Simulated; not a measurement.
## Al₃Cu₂ and its competing phases

Computed with an electronic-structure code, DFT PBE, scalar-relativistic, plane waves, PAW. All cells share a 420 eV cutoff and Γ-centred k meshes spaced at most about 0.3 Å⁻¹ (about 0.25 or finer for metals, 2π included). No spin polarisation.

Energies over the elements count from the elements' standard structures at the same level, with no fitted energy shifts.

All energies are static (0 K, no zero-point motion).

The competitors are the elements and 6 reference phases of this chemical system (from databases or known types: Al2Cu, Al3Cu, Al3Cu2, Al4Cu9, AlCu, AlCu3), relaxed at the same level; other known phases may be missing.

The candidate was reached from: Al and Cu ordered on hcp sites.

```
Al Cu
1.0
     2.77759    0.00000    0.00000
    -1.38879    2.40546    0.00000
     0.00000    0.00000   21.77485
Al Cu
6 4
Cartesian
  0.0000 1.6036 16.3311
  0.0000 1.6036 3.0312
  0.0000 1.6036 7.8562
  1.3888 0.8018 18.7437
  1.3888 0.8018 5.4437
  1.3888 0.8018 13.9186
  0.0000 1.6036 20.7700
  0.0000 1.6036 11.8923
  1.3888 0.8018 1.0048
  1.3888 0.8018 9.8826
```

Task: Is it stable, and against what?

Result: Not stable. Its formation energy is -0.006 eV/atom. The lowest competing mixture at this composition is this:

```csv
phase,space group,source,share of atoms,ΔE_f (eV/atom)
AlCu,P-1 (No. 2),Materials Project,0.4000,-0.220
Al2Cu,Fm-3m (No. 225),Materials Project,0.6000,-0.185
```

The mixture lies at -0.199 eV/atom, and the candidate lies 193 meV/atom above it. The candidate matches no cell in the subsets of the Crystallography Open Database and the Materials Project at hand. It is metastable at best. Whether it is a true minimum wasn't tested by phonons.
